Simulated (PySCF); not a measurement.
# C2Cl3⁺ cation, charge +1, run as a closed-shell singlet (SMILES, charge left out: Cl[C]=C(Cl)Cl): values from several kinds of calculation

**Molecular properties.** Highest occupied level: -14.76 eV (CAM-B3LYP/def2-TZVP, PySCF) [1]. Highest occupied level: -12.17 eV (PBE/def2-TZVP, PySCF) [1]. Highest occupied level: -15.71 eV (ωB97X/def2-TZVP, PySCF) [2]. Mean static polarisability: 59.9 bohr³ (CAM-B3LYP/def2-TZVP, PySCF) [1]. Mean static polarisability: 63.9 bohr³ (PBE/def2-TZVP, PySCF) [1]. Mean static polarisability: 58.9 bohr³ (ωB97X/def2-TZVP, PySCF) [2]. Orbital gap: 5.68 eV (CAM-B3LYP/def2-TZVP, PySCF) [1]. Orbital gap: 1.09 eV (PBE/def2-TZVP, PySCF) [1]. Orbital gap: 7.72 eV (ωB97X/def2-TZVP, PySCF) [2].

[1] gas phase, geometry B3LYP-D3(BJ)/def2-SVP. [2] gas phase, geometry PBE0-D3(BJ)/def2-SVP.

Read each number with its level of theory.
